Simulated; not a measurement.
Sb₂Os:
```cif
data_Os2Sb4
_chemical_formula_sum 'Os2 Sb4'
_space_group_name_H-M_alt 'Pnnm'
_space_group_IT_number 58
_space_group_name_Hall '-P 2 2n'
_cell_length_a 6.01446
_cell_length_b 6.76391
_cell_length_c 3.25413
_cell_angle_alpha 90.000
_cell_angle_beta 90.000
_cell_angle_gamma 90.000
loop_
_atom_site_label
_atom_site_type_symbol
_atom_site_symmetry_multiplicity
_atom_site_Wyckoff_symbol
_atom_site_fract_x
_atom_site_fract_y
_atom_site_fract_z
_atom_site_occupancy
Os1 Os 2 a 0.00000 0.00000 0.00000 1
Sb1 Sb 4 g 0.18161 0.35792 0.00000 1
```

Relaxed at zero pressure with the unnamed program at the PBE level (PAW).

Problem. The volume is raised by 3 % and shape and atoms relax at that volume. What pressure results, and how do the axes share the change?

Solution. -3.4 GPa; a 0.7 %, b 0.8 %, c 1.4 %; the energy rises by 7 meV/atom.

Problem. Give the new structure.

Solution. 
Space group Pnnm (No. 58); a = 6.059 Å, b = 6.820 Å, c = 3.300 Å, α = 90.00°, β = 90.00°, γ = 90.00°

```tsv
atom	site	symmetry	x	y	z
Os	2a	..2/m	0.0000	0.0000	0.0000
Sb	4g	..m	0.1830	0.3580	0.0000
```

The phase is kept; no other phase was compared at this pressure.

The workflow started from an entry of the Crystallography Open Database (COD, 298 K). Whether it is the stable phase at ambient conditions was not checked. Symmetry was held in the PBE relaxation; its stability against distortions is not shown here. The run is not spin-polarised. Spin–orbit coupling is left out wherever it is not named.

Potentials: the later of the program's two PAW sets.
